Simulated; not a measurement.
Input:

Input:
```yaml
crystal:
  lattice:
    - [5.6102703105, 0.0, 0.0]
    - [-2.8051351553, 4.858636611, 0.0]
    - [0.0, 0.0, 4.6136673915]
  atoms:
    - { symbol: K, position: [0.3333333333, 0.6666666667, 0.7009232777] }
    - { symbol: K, position: [0.6666666667, 0.3333333333, 0.2990767223] }
    - { symbol: Ge, position: [0.0, 0.0, 0.0] }
    - { symbol: F, position: [0.8461339, 0.1538661, 0.7804983549] }
    - { symbol: F, position: [0.1538661, 0.8461339, 0.2195016451] }
    - { symbol: F, position: [0.8461339, 0.6922678, 0.7804983549] }
    - { symbol: F, position: [0.1538661, 0.3077322, 0.2195016451] }
    - { symbol: F, position: [0.3077322, 0.1538661, 0.7804983549] }
    - { symbol: F, position: [0.6922678, 0.8461339, 0.2195016451] }
kpoints:
  mp_grid: { grid: [6, 6, 6] }
hamiltonian:
  xc: r2scan
  pseudopotentials: { kind: paw }
scf:
  occupations: { method: fixed }
checkpoint: { read: static.run }
output: { bader: true, populations: true }
```

Output (shortened):

```
Pseudopotential: K, paw, valence charge 9
Pseudopotential: Ge, paw, valence charge 14
Pseudopotential: F, paw, valence charge 7
Functional definition: r2SCAN
Crystal: 9 atoms, lattice volume = 125.761 Å³
Basis set: ecut = 500 eV, 3191 PW (Γ), exchange–correlation on 180×180×144 points (64 copies of the dense FFT grid, shifted against one another)
Bands: 46, of which v1, the nominal top of the filled ones, is band 37 counted from 1 (36 counted from 0)
Symmetry: 12 space group operations
Space group: P-3m1 (ITA 164), of the structure as read, at distance tolerance 5.0e-5 Å
k-points: 34 of 216
Stability of the state it starts from, as read at its close in the unpolarized treatment …
iter 1 solved again at ethr=8.03e-8 eV; its pass at ethr=3.10e-3 eV (dr2=5.94e-5 eV) is discarded
SCF iter   1: F=—  HF=-12256.007425 eV  |F-HF|=—  |Δ(HF+E_count)|=         —  Δρ=3.83e-7  dr2=9.37e-11  dr2_τ=9.95e-12  ethr=8.03e-8  ⟨swp⟩=3.0  Hψ=9270  notcnv=0  defer=235
preconditioner: auto → Resta (q_TF=auto, 2.498 Å⁻¹)
SCF iter   2: F=-12256.007425 eV  HF=-12256.007425 eV  |F-HF|=8.55e-11  |Δ(HF+E_count)|=   8.33e-9  Δρ=3.38e-7  dr2=7.94e-11  dr2_τ=1.17e-11  ethr=1.00e-12  ⟨swp⟩=13.8  Hψ=8238  notcnv=0
SCF 1 converged in 2 iterations: F = -12256.007425 eV  dr2 = 7.94e-11
SCF converged after 2 iterations
Free energy (F): -12256.007425 eV
Harris-Foulkes:  -12256.007425 eV  (|F-HF|=8.55e-11)
Internal energy: -12256.007425 eV  (E = F + TS)
E sigma→0 (E₀):  -12256.007425 eV
Fermi energy:    1.288802 eV
--- Per-component energies (eV) ---
  E_band       = -656.204034
  E_kinetic    = 1872.756568
  E_local      = -7790.547856  (includes V_loc(G=0)·N_el)
  E_nonlocal   = 891.057261
  E_hartree    = 3120.206365
  E_xc         = -813.371565
  E_vxc        = -1139.462287  (∫ρ·V_xc dr)
  E_paw        = -4837.689097  (= ΣΔE_a)
  E_vpaw       = -808.082798  (= ΣTr[D̂ρ^β])
  E_aug_tail   = 0.006022  (compensation charges beyond the density's cutoff)
  E_vtau       = 77.656120  (kinetic-family band-sum trace: ∫τ·v_τ [+ j·A + Jᵃ·Aᵃ] dr)
  E_ewald      = -4696.758638
  E_core_change = -1.666485  (= ΣΔE_core)
  E_smearing   =  0.000000  (= −TS)
  E_closure    = 0.000000  (closes the sum)
  Σ components = -12256.007425   (vs F -12256.007425, Δ=0.00e0)
  [band-id]    e_kinetic+e_local+e_nonlocal+2·e_hartree+e_vxc+e_vpaw+e_augmentation_tail+e_vtau = -656.204240   (vs E_band -656.204034, Δ=-2.06e-4)
--- Band table (eV; the first three rows and the last of 34) ---
  k-point 0: bands = ["-25.0472", "-24.9788", "-21.9676", "-21.9676", "-21.0464", "-20.9629", "-20.9629", "-20.9145", "-20.0676", "-20.0676", "-19.9453", "-18.5944", "-18.5944", "-7.9052", "-7.9052", "-7.8538", "-7.6972", "-7.6972", "-7.6722", "-4.9966", …
  k-point 1: bands = ["-25.0419", "-24.9808", "-21.9703", "-21.9703", "-21.0398", "-20.9630", "-20.9630", "-20.9071", "-20.0551", "-20.0551", "-19.9701", "-18.6042", "-18.6042", "-7.9033", "-7.9033", "-7.8380", "-7.7127", "-7.7127", "-7.6979", "-4.9695", …
  k-point 2: bands = ["-25.0297", "-24.9864", "-21.9758", "-21.9758", "-21.0281", "-20.9631", "-20.9631", "-20.8885", "-20.0296", "-20.0296", "-20.0217", "-18.6242", "-18.6242", "-7.8947", "-7.8947", "-7.8083", "-7.7484", "-7.7484", "-7.7475", "-4.9133", …
  k-point 33: bands = ["-25.0016", "-25.0016", "-21.9842", "-21.9842", "-21.0054", "-20.9629", "-20.9629", "-20.8451", "-20.0600", "-20.0600", "-20.0049", "-18.6650", "-18.6650", "-7.8270", "-7.8270", "-7.8153", "-7.6812", "-7.6812", "-7.6698", "-4.7241", …
--- Löwdin populations: 9 sites ---
  site symbol       q [e]
     0      K      8.1402
     1      K      8.1402
     2     Ge     12.1437
     3      F      7.5525
     4      F      7.5525
     5      F      7.5525
     6      F      7.5525
     7      F      7.5525
     8      F      7.5525
  spilling = 0.003527 (of n_electrons = 74.000000)
--- Bader charges: 9 sites ---
  site symbol  charge [e]  shift [e]
     0      K      0.9145     0.0000
     1      K      0.9145     0.0000
     2     Ge      2.7857     0.0245
     3      F     -0.7691     0.0041
     4      F     -0.7691     0.0041
     5      F     -0.7691     0.0041
     6      F     -0.7691     0.0041
     7      F     -0.7691     0.0041
     8      F     -0.7691     0.0041
  shift: an alarm, by how much a part of what the PAW files miss would move the charge. Where it is large, compare
  with a run on PAW files of another source; a small one proves nothing
  estimated error of the sums over rays = 8.2e-5 e
```

Cost: around 100 core-seconds (rough) on shared cores.

The workflow started from a Materials Project entry (that database holds measured and hypothetical structures alike); the Crystallography Open Database files this formula in space group No. 164, but the cells were not matched. Its standing as an ambient phase is unchecked. The cell was relaxed with r²SCAN under the symmetry of its start; its stability against distortions is not shown here. Spin–orbit coupling is left out wherever it is not named.

Potentials: the later of the program's two PAW sets.

The program is a plane-wave DFT code.
